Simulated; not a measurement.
Input:

Input:
```yaml
crystal:
  lattice:
    - [-3.1811889568, 3.1811889568, 2.5433171233]
    - [3.1811889568, -3.1811889568, 2.5433171233]
    - [3.1811889568, 3.1811889568, -2.5433171233]
  atoms:
    - { symbol: Zr, position: [0.1629592798, 0.6629592798, 0.8259185595] }
    - { symbol: Zr, position: [0.8370407202, 0.3370407202, 0.1740814405] }
    - { symbol: Zr, position: [0.6629592798, 0.8370407202, 0.5] }
    - { symbol: Zr, position: [0.3370407202, 0.1629592798, 0.5] }
    - { symbol: Ni, position: [0.75, 0.75, 0.0] }
    - { symbol: Ni, position: [0.25, 0.25, 0.0] }
kpoints:
  mp_grid: { grid: [10, 10, 10] }
  band_path:
    path:
      - [[0.0, 0.0, 0.0], [0.0, 0.0, 0.5], [-0.5, 0.5, 0.5], [0.0, 0.0, 0.0], [0.4097946029, 0.4097946029, -0.4097946029]]  # Γ-X-M-Γ-Z
      - [[-0.4097946029, 0.5902053971, 0.4097946029], [-0.5, 0.5, 0.5]]  # Z_0-M
      - [[0.0, 0.0, 0.5], [0.25, 0.25, 0.25], [0.0, 0.5, 0.0], [0.0, 0.0, 0.0]]  # X-P-N-Γ
    npoints: 14
basis: { xc_grid: 2 }
hamiltonian:
  xc: lda
  pseudopotentials: { kind: paw }
scf:
  n_extra_bands: 12
  convergence: { dr2_threshold: 0.0000000001 }
  occupations: { method: gaussian, width: 0.1 }
checkpoint: { write: metal.run }
output:
  forces: true
  stress: true
  eigenvalues: true
  cutoff_correction: 700 eV
  dos:
    e_range: [-15.0, 12.0]
    de: 0.05
    nscf_kmesh: { grid: [16, 16, 16] }
    projected: { site_lists: { cell: [Ni, Zr] } }
```

Output (shortened):

```
Pseudopotential: Zr, paw, valence charge 12
Pseudopotential: Ni, paw, valence charge 18
Functional definition: SPW92
Crystal: 6 atoms, lattice volume = 102.953 Å³
Basis set: ecut = 420 eV, 2025 PW (Γ), exchange–correlation on 72×72×72 points (8 copies of the dense FFT grid, shifted against one another)
Bands: 54, of which v1, the nominal top of the filled ones, is band 42 counted from 1 (41 counted from 0)
Symmetry: 16 space group operations
Space group: I4/mcm (ITA 140), of the structure as read, at distance tolerance 4.7e-5 Å
k-points: 102 of 1000
SCF iter   1: F=—  HF=-27858.849936 eV  |F-HF|=—  |Δ(HF+E_count)|=         —  Δρ=8.94e-3  dr2=3.07e-2  ethr=1.77e-3  ⟨swp⟩=5.1  Hψ=18041  notcnv=0  defer=11
preconditioner: auto → Kerker (q_TF=auto, 2.637 Å⁻¹)
SCF iter   2: F=—  HF=-27858.846660 eV  |F-HF|=—  |Δ(HF+E_count)|=   3.28e-3  Δρ=4.09e-3  dr2=6.80e-3  ethr=3.66e-5  ⟨swp⟩=2.4  Hψ=9810  notcnv=0  defer=16
SCF iter   3: F=—  HF=-27858.845977 eV  |F-HF|=—  |Δ(HF+E_count)|=   6.82e-4  Δρ=1.23e-3  dr2=8.09e-4  ethr=8.09e-6  ⟨swp⟩=1.0  Hψ=5083  notcnv=0  defer=16
SCF iter   4: F=—  HF=-27858.845932 eV  |F-HF|=—  |Δ(HF+E_count)|=   4.58e-5  Δρ=2.03e-4  dr2=3.25e-5  ethr=9.63e-7  ⟨swp⟩=2.2  Hψ=8991  notcnv=0  defer=16
SCF iter   5: F=—  HF=-27858.845929 eV  |F-HF|=—  |Δ(HF+E_count)|=   3.04e-6  Δρ=5.51e-5  dr2=2.56e-6  ethr=3.87e-8  ⟨swp⟩=1.6  Hψ=5172  notcnv=0  defer=16
SCF iter   6: F=—  HF=-27858.845934 eV  |F-HF|=—  |Δ(HF+E_count)|=   5.21e-6  Δρ=9.55e-6  dr2=4.38e-8  ethr=3.05e-9  ⟨swp⟩=2.0  Hψ=7596  notcnv=0  defer=16
SCF iter   7: F=—  HF=-27858.845934 eV  |F-HF|=—  |Δ(HF+E_count)|=   1.12e-8  Δρ=2.15e-6  dr2=2.47e-9  ethr=5.21e-11  ⟨swp⟩=2.0  Hψ=7797  notcnv=0  defer=16
SCF iter   8: F=—  HF=-27858.845934 eV  |F-HF|=—  |Δ(HF+E_count)|=  4.07e-10  Δρ=8.90e-7  dr2=7.59e-10  ethr=2.94e-12  ⟨swp⟩=2.0  Hψ=9311  notcnv=0  defer=16
SCF iter   9: F=-27858.845934 eV  HF=-27858.845934 eV  |F-HF|=1.46e-11  |Δ(HF+E_count)|=  8.00e-11  Δρ=1.31e-7  dr2=1.63e-11  ethr=1.00e-12  ⟨swp⟩=7.0  Hψ=22035  notcnv=0
SCF 1 converged in 9 iterations: F = -27858.845934 eV  dr2 = 1.63e-11
NSCF: frozen V_eff on 115 k-points
NSCF: frozen V_eff on 349 k-points
SCF converged after 9 iterations
Free energy (F): -27858.845934 eV
Harris-Foulkes:  -27858.845934 eV  (|F-HF|=1.46e-11)
Internal energy: -27858.816871 eV  (E = F + TS)
E sigma→0 (E₀):  -27858.831402 eV
Entropy (-TS):   -0.029063 eV (-4.844 meV/atom)
Estimated correction to a cutoff of 700 eV: -0.008022 eV
Fermi energy:    16.258997 eV
--- Per-component energies (eV) ---
  E_band       = -902.216296
  E_kinetic    = 1915.584589
  E_local      = -11356.413943  (includes V_loc(G=0)·N_el)
  E_nonlocal   = 1611.042004
  E_hartree    = 4649.935581
  E_xc         = -817.071376
  E_vxc        = -989.316615  (∫ρ·V_xc dr)
  E_paw        = -14521.520789  (= ΣΔE_a)
  E_vpaw       = -1382.984684  (= ΣTr[D̂ρ^β])
  E_aug_tail   = 0.000963  (compensation charges beyond the density's cutoff)
  E_ewald      = -9342.723743
  E_core_change = 2.349845  (= ΣΔE_core)
  E_smearing   = -0.029063  (= −TS)
  E_closure    =  0.000000  (closes the sum)
  Σ components = -27858.845934   (vs F -27858.845934, Δ=0.00e0)
  [band-id]    e_kinetic+e_local+e_nonlocal+2·e_hartree+e_vxc+e_vpaw+e_augmentation_tail = -902.216525   (vs E_band -902.216296, Δ=-2.30e-4)
--- Forces (eV/Å), atoms counted from 1 ---
  atom   1  Zr    -0.00054973    -0.00054973     0.00000000
  atom   2  Zr     0.00054973     0.00054973     0.00000000
  atom   3  Zr     0.00054973    -0.00054973     0.00000000
  atom   4  Zr    -0.00054973     0.00054973     0.00000000
  atom   5  Ni     0.00000000     0.00000000     0.00000000
  atom   6  Ni     0.00000000     0.00000000     0.00000000
  max |Σ_I F_I| component: 9.54e-18 eV/Å
--- Stress (GPa, compression-positive) ---
        0.011119       0.000000       0.000000
        0.000000       0.011119       0.000000
        0.000000       0.000000       0.010608
  P = ⅓ Tr σ = 0.0109 GPa (0.109 kbar)
--- Band table (eV; the first three rows and the last of 102) ---
  k-point 0: bands = ["-86.4037", "-86.3950", "-47.2902", "-47.2184", "-47.2184", "-47.2093", "-47.2093", "-47.1958", "-31.9545", "-31.8266", "-31.7157", "-31.7157", "-10.3927", "-10.2917", "-10.2765", "-10.2765", "-10.1326", "-10.1326", "-9.9193", "-9.8873", …
  k-point 1: bands = ["-86.4037", "-86.3950", "-47.2902", "-47.2184", "-47.2184", "-47.2093", "-47.2093", "-47.1958", "-31.9504", "-31.8268", "-31.7197", "-31.7157", "-10.3817", "-10.3115", "-10.2947", "-10.2773", "-10.1301", "-10.1019", "-9.9117", "-9.8629", …
  k-point 2: bands = ["-86.4037", "-86.3950", "-47.2902", "-47.2185", "-47.2184", "-47.2093", "-47.2093", "-47.1958", "-31.9387", "-31.8273", "-31.7309", "-31.7156", "-10.3504", "-10.3400", "-10.3352", "-10.2795", "-10.1207", "-10.0455", "-9.8987", "-9.8467", …
  k-point 101: bands = ["-86.4037", "-86.3950", "-47.2903", "-47.2186", "-47.2186", "-47.2093", "-47.2093", "-47.1958", "-31.8242", "-31.8242", "-31.7924", "-31.7713", "-10.6131", "-10.3945", "-10.2661", "-10.0782", "-9.9950", "-9.9950", "-9.9199", "-9.7411", …
```

Cost: roughly 90 core-seconds on shared cores.

The workflow started from a Materials Project entry (that database holds measured and hypothetical structures alike); the Crystallography Open Database files this formula in space group No. 140, but the cells were not matched. Its standing as an ambient phase is unchecked. The LDA relaxation kept the symmetry of its start; of distortions, only those at the zone centre were tested. No spin polarisation was allowed. Scalar-relativistic: spin–orbit coupling is off unless named, which matters more the heavier the elements.

Potentials: the later of the program's two PAW sets.

The program is a plane-wave DFT code.
